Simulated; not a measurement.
Data:

SiRh:
```yaml
crystal:
  lattice:
    - [4.71801, 0.00000, 0.00000]
    - [0.00000, 4.71801, 0.00000]
    - [0.00000, 0.00000, 4.71801]
  atoms:
    - { symbol: Si, position: [0.15816, 0.34184, 0.65816] }
    - { symbol: Si, position: [0.34184, 0.65816, 0.15816] }
    - { symbol: Si, position: [0.65816, 0.15816, 0.34184] }
    - { symbol: Si, position: [0.84184, 0.84184, 0.84184] }
    - { symbol: Rh, position: [0.84777, 0.65223, 0.34777] }
    - { symbol: Rh, position: [0.65223, 0.34777, 0.84777] }
    - { symbol: Rh, position: [0.34777, 0.84777, 0.65223] }
    - { symbol: Rh, position: [0.15223, 0.15223, 0.15223] }
```

This is the PBE-relaxed structure.

Problem. All from PBE (plane waves, PAW), unless another level is named. Predict the electronic character.

Solution. metallic (no gap).

Problem. What about the formation energy from the elements (no fitted shifts)?

Solution. -0.79 eV/atom.

Problem. Give the density of states at the Fermi level.

Solution. 0.12 states/eV per atom (mean over ±0.08 eV).

Space group P2_13. The first step of the workflow began from a Materials Project structure, measured or hypothetical; the Crystallography Open Database copy checked does not list it. COD files the formula under space group No. 14, so this cell is another polymorph or a model. Its standing as an ambient phase is unchecked. The PBE relaxation kept the symmetry of its start; whether a distortion lowers the energy is not shown. No spin polarisation was allowed. The references are the lowest solids computed at this level, not always the standard phases. Scalar-relativistic: spin–orbit coupling is off unless named, which matters more the heavier the elements.

Potentials: the later of the program's two PAW sets.
